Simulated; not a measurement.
Data:

Bi2TeO2:
```yaml
crystal:
  lattice:
    - [4.03594, 0.00000, 0.00000]
    - [-2.01797, 3.49523, 0.00000]
    - [0.00000, 0.00000, 7.33040]
  atoms:
    - { symbol: Bi, position: [0.66667, 0.33333, 0.79837] }
    - { symbol: Bi, position: [0.33333, 0.66667, 0.20163] }
    - { symbol: Te, position: [0.00000, 0.00000, 0.50000] }
    - { symbol: O, position: [0.66667, 0.33333, 0.11438] }
    - { symbol: O, position: [0.33333, 0.66667, 0.88562] }
```

This is the PBEsol-relaxed structure.

All from PBEsol (plane waves, PAW), unless another level is named. Give the bulk modulus (Birch–Murnaghan fit).

874 kbar.

And the highest zone-centre frequency (without LO–TO term)?

361 cm⁻¹.

Space group P-3m1. The start of the workflow was typed in or built on a structure type; neither database checked (COD, Materials Project) lists it. Whether it is the stable phase at ambient conditions was not checked. Symmetry was held in the PBEsol relaxation; its stability against distortions is not shown here. The volume moved by 21 % from the start of the relaxation. Scalar-relativistic: spin–orbit coupling is off unless named, which matters more the heavier the elements.

Potentials: the earlier of the program's two PAW sets. The files were generated under PBE; for other functionals the program regenerates the frozen cores, and for LDA and PBEsol the local potential too.
